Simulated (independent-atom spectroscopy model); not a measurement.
## X-ray reflectivity of CdTe / Ti / GaN

Model calculation of the specular X-ray reflectivity by Parratt recursion with Névot-Croce roughness and Henke factors; no beam divergence or background; θ is the grazing angle of incidence, not 2θ. Photon energy 17479.3 eV; layers from the top.

```
layer  density (g/cm³)  thickness (nm)  roughness of its top (nm)
 CdTe             5.55            7.38                       0.91
   Ti             4.01               4                       0.64
  GaN             6.15       substrate                        0.7
```

(θ (°), log₁₀ R): (0.090, -0.02), (0.130, -0.06), (0.170, -1.63), (0.210, -1.29), (0.250, -1.84), (0.290, -3.14), (0.330, -3.13), (0.370, -2.85), (0.410, -3.14), (0.450, -3.87), (0.490, -4.45), (0.530, -4.18), (0.570, -4.42), (0.610, -5.40), (0.650, -5.50), (0.690, -4.96), (0.730, -5.04), (0.770, -5.50), (0.810, -6.41), (0.850, -6.42), (0.890, -6.26), (0.930, -6.56), (0.970, -7.35)

The reflectivity stays below one half from 0.17° on. Away from its ends the grid shows 5 minima deeper than 0.02 in log₁₀ R, and log₁₀ R is -7.3 at 0.97°.
